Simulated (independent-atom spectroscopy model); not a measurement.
# X-ray reflectivity of AlN / IrO₂ / PbS / La₂O₃ / Si

Simulated: specular X-ray reflectivity by Parratt recursion with Névot-Croce roughness and Henke factors; no beam divergence or background; θ is the grazing angle of incidence, not 2θ. Photon energy 8047.8 eV; layers from the top.

```tsv
layer	density (g/cm³)	thickness (nm)	roughness of its top (nm)
AlN	3.1	30.3	0.14
IrO₂	9.98	1.81	0.46
PbS	7.35	30.6	0.27
La₂O₃	6.5	34.7	0.22
Si	2.33	substrate	0.43
```

```csv
θ (°),log₁₀ R
0.06,0.00
0.07,0.00
0.08,0.00
0.09,0.00
0.1,0.00
0.11,-0.01
0.12,-0.01
0.13,-0.01
0.14,-0.01
0.15,-0.01
0.16,-0.01
0.17,-0.01
0.18,-0.01
0.19,-0.01
0.2,-0.01
0.21,-0.02
0.22,-0.02
0.23,-0.02
0.24,-0.03
0.25,-0.04
0.26,-0.07
0.27,-0.16
0.28,-0.50
0.29,-0.28
0.3,-0.15
0.31,-0.14
0.32,-0.17
0.33,-0.27
0.34,-0.47
0.35,-0.74
0.36,-0.83
0.37,-0.80
0.38,-0.75
0.39,-0.75
0.4,-0.80
0.41,-0.90
0.42,-1.10
0.43,-1.37
0.44,-1.59
0.45,-1.87
```

The reflectivity stays below one half from 0.34° on. Away from its ends the grid shows 2 minima deeper than 0.02 in log₁₀ R, and log₁₀ R is -1.9 at 0.45°.
